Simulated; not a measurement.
Does relaxation matter for the field gradients of CdSe with potassium replacing Cd?

Start: a supercell of CdSe (wurtzite type, P6_3mc) built from a COD entry (the entry's cell lengths or inner coordinates differ somewhat from later room-temperature determinations), with all atoms left at the host's positions.

```cif
data_KCd15Se16
_symmetry_space_group_name_H-M 'P3m1'
_symmetry_Int_Tables_number 156
_cell_length_a 8.6000
_cell_length_b 8.6000
_cell_length_c 14.0400
_cell_angle_alpha 90.000
_cell_angle_beta 90.000
_cell_angle_gamma 120.000
loop_
_atom_site_label
_atom_site_type_symbol
_atom_site_symmetry_multiplicity
_atom_site_Wyckoff_symbol
_atom_site_fract_x
_atom_site_fract_y
_atom_site_fract_z
K K 1 a 0.0000 0.0000 0.0000
Cd2 Cd 1 a 0.0000 0.0000 0.5000
Cd3 Cd 3 d 0.0000 0.5000 0.0000
Cd4 Cd 3 d 0.0000 0.5000 0.5000
Cd9 Cd 3 d 0.1667 0.8333 0.2500
Cd10 Cd 3 d 0.1667 0.8333 0.7500
Cd15 Cd 1 c 0.6667 0.3333 0.2500
Cd16 Cd 1 c 0.6667 0.3333 0.7500
Se17 Se 1 a 0.0000 0.0000 0.1925
Se18 Se 1 a 0.0000 0.0000 0.6925
Se19 Se 3 d 0.0000 0.5000 0.1925
Se20 Se 3 d 0.0000 0.5000 0.6925
Se25 Se 3 d 0.1667 0.8333 0.4425
Se26 Se 3 d 0.1667 0.8333 0.9425
Se31 Se 1 c 0.6667 0.3333 0.4425
Se32 Se 1 c 0.6667 0.3333 0.9425
```

One atom of each set is listed.

All values are calculated (DFT, PBE, plane waves and PAW, scalar-relativistic, 420 eV cutoff, Γ-centred 3×3×2 k-points, Fermi–Dirac smearing 0.01 eV, cell charge -1), not measured.

The largest force at the start is 2.1 eV/Å. Relaxing the ions at fixed cell moves them by 1.007 Å at most (atom 17, Se) and 0.293 Å rms.

```
site  moved (Å)                  first shell before                   first shell after  V_zz before (10²¹ V/m²)  η before
   K      0.789                 4 Se at 2.61–2.70 Å                 4 Se at 2.92–2.97 Å                     1.19      0.00
 Cd3      0.270                 4 Se at 2.61–2.70 Å                 4 Se at 2.58–2.74 Å                     5.21      0.11
 Cd4      0.145                 4 Se at 2.61–2.70 Å                 4 Se at 2.60–2.63 Å                     2.39      0.05
 Cd9      0.195                 4 Se at 2.61–2.70 Å                 4 Se at 2.64–2.65 Å                     3.80      0.47
Cd10      0.101                 4 Se at 2.61–2.70 Å                 4 Se at 2.60–2.64 Å                     1.02      0.56
Cd15      0.156                 4 Se at 2.61–2.70 Å                 4 Se at 2.65–2.68 Å                     3.59      0.00
Cd16      0.222                 4 Se at 2.61–2.70 Å                 4 Se at 2.61–2.64 Å                     2.44      0.00
Se17      1.007       3 Cd at 2.61 Å, 1 K at 2.70 Å  4 Cd at 2.64–2.94 Å, 1 K at 2.92 Å                    -20.5      0.00
Se18      0.325                 4 Cd at 2.61–2.70 Å                 4 Cd at 2.63–2.75 Å                    -0.97      0.00
Se19      0.195                 4 Cd at 2.61–2.70 Å                 4 Cd at 2.64–2.74 Å                    -2.88      0.44
Se20      0.053                 4 Cd at 2.61–2.70 Å                 4 Cd at 2.60–2.64 Å                    -1.44      0.66
Se25      0.146                 4 Cd at 2.61–2.70 Å                 4 Cd at 2.61–2.65 Å                    -3.09      0.14
Se26      0.201  3 Cd at 2.61–2.70 Å, 1 K at 2.61 Å  3 Cd at 2.58–2.60 Å, 1 K at 2.97 Å                    -23.6      0.05
Se31      0.183                 4 Cd at 2.61–2.70 Å                 4 Cd at 2.63–2.68 Å                    -2.31      0.00
Se32      0.127                 4 Cd at 2.61–2.70 Å                 4 Cd at 2.61–2.67 Å                     1.21      0.00
```

**Question.** What are V_zz and η after the relaxation?

**Answer.** 

```csv
site,V_zz after,η after,change of V_zz
K,-3.22,0.00,-4.41
Cd3,8.53,0.76,+3.32
Cd4,1.80,0.88,–
Cd9,-4.02,0.94,–
Cd10,-2.97,0.13,–
Cd15,2.35,0.00,-1.24
Cd16,-3.57,0.00,-6.01
Se17,-18.85,0.00,+1.68
Se18,-1.58,0.00,-0.61
Se19,2.51,0.53,–
Se20,-1.56,0.80,–
Se25,-4.51,0.42,–
Se26,-16.16,0.08,+7.41
Se31,3.17,0.00,+5.48
Se32,0.56,0.00,-0.65
```

The largest change of V_zz along a kept axis is on Se26, from -23.6 to -16.16. In per cent, |V_zz| changes by -35 to +64 on Cd, -54 to +62 on Se (all sites that start above 0.5, bar those whose gradient vanishes or changes sign or whose main axis turns by over 40°). Where |V_zz| stays above 0.1 and the axes keep their order, η moves most on Cd3, from 0.11 to 0.76. V_zz changes sign on Cd16 (same axis), Se31 (same axis), K (same axis). On Cd9, Se25, Se19, Cd4, Se20, Cd10 the largest principal value lies along another axis in the second run, so the two V_zz can't be compared directly. The table leaves out 1 of the 16 sites, with |V_zz| up to 2.48; their tensors move by 0.05 at most along any direction. The statements above cover all sites. The host's own positions weren't relaxed first, so part of the change far from the defect can be the host's relaxation.

The defect repeats with the cell of 32 atoms, so it feels its images: sites between two images don't show the values beside a lone defect, and zeros or small values of η there can come from the images' arrangement. Cd and Se carry a gradient in the pure host already, so the values there aren't the defect's effect alone. A uniform background compensates the cell's charge. Without spin–orbit coupling (the program notes it for Cd) the gradients can shift by some per cent, and by up to a factor of two, as the program warns.
Before: With a gap of 0.6 eV on this mesh, small gradients can still move by 0.1 × 10²¹ V/m² or more as the k-mesh gets denser. The neighbours have not yet relaxed around the defect (largest force 2.1 eV/Å), so a real crystal will differ.
After: The relaxation keeps the site symmetry 3m of the start, so the impurity can move only along its axis; a start off the site could end lower. With a gap of 0.7 eV on this mesh, small gradients can still move by 0.1 × 10²¹ V/m² or more as the k-mesh gets denser.

Timing: of two timed runs behind this (inputs of 32 atoms), the shorter took 46 s of wall time and the longer 3.8 min, on 4 threads of Intel Xeon 6975P-C (Granite Rapids). Launch command: `dft run input.yaml --threads 4 --pin off --max-ram 8192MiB --backend cpu --events-out ev --progress --plain --runs-dir out`. The machines were shared, and the program was a development build.
